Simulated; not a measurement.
NaNbO3 (cubic perovskite)

```
NaNbO3
1.0
    3.94425     0.00000     0.00000
    0.00000     3.94425     0.00000
    0.00000     0.00000     3.94425
Na Nb O
1 1 3
Direct
  0.00000   0.00000   0.00000
  0.50000   0.50000   0.50000
  0.00000   0.50000   0.50000
  0.50000   0.50000   0.00000
  0.50000   0.00000   0.50000
```

In this cell atom 3 (O, nearest neighbour Nb at 1.972 Å; its periodic images, 3.9 Å or more away, move with it) is moved by s along Cartesian [111], unit vector (0.577, 0.577, 0.577); all other atoms and the cell stay fixed.

Computed with PBEsol (plane waves to 420 eV, PAW, scalar-relativistic). k mesh 7×7×7 (Γ-centred), Fermi-Dirac smearing 0.05 eV. The energy includes the smearing's −TS. Left out: 2 of 11 points, with atoms too close for the PAW data. NaNbO3 is run without spin polarisation. NaNbO3 was relaxed with its symmetry unable to fall. This is a high-temperature form of NaNbO3. ΔE is measured from the undisplaced structure.

```
s (Å)   ΔE (meV/cell)
------  -------------
-0.472            751
-0.354            399
-0.236       withheld
-0.118             40
0.000               0
0.118              40
0.236        withheld
0.354             399
0.472             751
```

Fit an even polynomial form (powers 2, 4) to the given rows and predict ΔE at s = 0.236.

Least squares on the 7 given rows: ΔE = (2937)·s² + (1948)·s⁴, in meV/cell with s in Å; root-mean-square residual 0.7 meV/cell. At 0.236 the fit gives 170 meV/cell; the calculation gives 168 meV/cell, so the interpolation is off by 2 (+1.2 %). The quadratic term alone would give 164 meV/cell.

(For displaced atoms, the force is minus the slope of the energy, and its curvature is a force constant, which sets phonon frequencies.)
